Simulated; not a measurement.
Consider the following.

AlN:
```yaml
crystal:
  lattice:
    - [0.00000, 2.03528, 2.03528]
    - [2.03528, 0.00000, 2.03528]
    - [2.03528, 2.03528, 0.00000]
  atoms:
    - { symbol: Al, position: [0.00000, 0.00000, 0.00000] }
    - { symbol: N, position: [0.50000, 0.50000, 0.50000] }
```

This is the PBE-relaxed structure.

Problem. All from plane-wave PAW PBE, unless another level is named. Give the band gap.

Solution. 4.44 eV (indirect).

Problem. What about the hole effective mass, band 2 of 3 at the edge?

Solution. 0.93 along [100], 0.93 along [110], 2.2 along [111] (mₑ).

Problem. Predict the formation energy from the elements (no fitted shifts).

Solution. -1.19 eV/atom.

Space group Fm-3m (rock salt). This is a known high-pressure phase of the composition, computed here at zero pressure and temperature. The PBE relaxation kept the symmetry of its start; phonons on a q-mesh show no instability. The references are the lowest solids computed at this level, not always the standard phases (solids in place of the gases).

Potentials: the later of the program's two PAW sets.
